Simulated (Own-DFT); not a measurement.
# A change of arrangement and its cost: C16Si16, 32 atoms

No measurement is shown. These are fixed-geometry runs of a retired plane-wave code named Own-DFT, which no person has reviewed; spin and spin-orbit coupling are neglected.

Method: PBE; PseudoDojo norm-conserving scalar-relativistic files; cutoff 42 hartree; 5 x 5 x 3 k mesh centred on Gamma; Fermi-Dirac smearing of 0.1 eV.

Keep in mind: forces on such cells passed a denser k mesh, each cell not checked; stress not checked against mesh or cutoff.

All cells hold the same atoms in the same cell, with vectors in Å (6.165, 0.000, 0.000); (-3.083, 5.339, 0.000); (0.000, 0.000, 10.068). Atoms are randomly off their ideal sites, by an rms of u per axis. E is the free energy of the cell above the lowest run. The arrangements:

- A: 2H SiC
- B: 4H SiC

| arrangement | u (Å) | E (eV) | P (GPa) |
|---|---|---|---|
| A | 0.0289 | 0.246 | 3.74 |
| A | 0.0305 | 0.474 | 3.99 |
| A | 0.0317 | 0.444 | 4.01 |
| A | 0.0562 | 3.222 | 5.65 |
| A | 0.0569 | 2.913 | 5.69 |
| A | 0.0594 | 3.131 | 5.83 |
| B | 0.0282 | 0.207 | 3.57 |
| B | 0.0300 | 0.418 | 3.98 |
| B | 0.0301 | 0.000 | 3.49 |
| B | 0.0566 | 2.620 | 5.51 |
| B | 0.0609 | 2.902 | 5.58 |
| B | 0.0630 | 3.776 | 6.52 |

Asked: once the cost of the random moves is taken out, how do the arrangements rank?

## Worked answer

Fit E = a + b u², with one b for all and one a for each arrangement, and with residuals divided by u², since the noise grows with the moves. Then b = 1084 eV/Å², the scatter at u = 0.04 Å is 0.22 eV, and against A:

- B: -0.13 ± 0.10 eV (not told apart from A)

The cells share one lattice and weren't relaxed, which can shift such small differences either way.
